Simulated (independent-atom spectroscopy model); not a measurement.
Microprobe k-ratios of YbGe₂Ru₂

Material: YbGe₂Ru₂, density 10.02 g/cm³ (from a cell in the Crystallography Open Database). k-ratios are calculated against notional pure-element standards by Monte Carlo with 8000 tracks; absorption is included, secondary fluorescence is not, and H to Be give no line.

Beam 20 keV at normal incidence, take-off angle 52.5°.

| line | mass share (%) | k-ratio | k / mass fraction | escaping fraction | mean depth (nm) |
| --- | --- | --- | --- | --- | --- |
| Yb Lα | 33.3 | 0.305 | 0.92 | 0.96 | 220 |
| Ge Lα | 27.9 | 0.205 | 0.73 | 0.46 | 300 |
| Ru Lα | 38.8 | 0.310 | 0.80 | 0.64 | 280 |

Run: 0.94 s of CPU time on 1 thread of Intel(R) Xeon(R) Processor @ 2.60GHz (shared host), peak memory 0.87 GiB. The time includes the standards where they had not yet been cached.
